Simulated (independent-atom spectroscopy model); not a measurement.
## GdNi₂B₂C: neutron scattering length density

Material: GdNi₂B₂C, density 7.738 g/cm³ (from a DFT-relaxed cell). Calculated from tabulated bound coherent scattering lengths (real part) and cross sections, with absorption scaled as 1/v; nuclear scattering only. The compound holds a resonant absorber, so the scattering length and the 1/v rule are uncertain.

Wavelength 1.798 Å.

| Quantity | Value |
| --- | --- |
| Scattering length density | 7.16 × 10⁻⁶ Å⁻² |
| Absorption coefficient | 775 cm⁻¹ |
| Incoherent coefficient | 2.49 cm⁻¹ |
| N × coherent cross section (no crystal structure) | 1.04 cm⁻¹ |
| 1/e length, absorption and incoherent | 0.0129 mm |
| X-ray scattering length density at Cu Kα (rₑNΣf₁, Henke) | 51.4 × 10⁻⁶ Å⁻² |
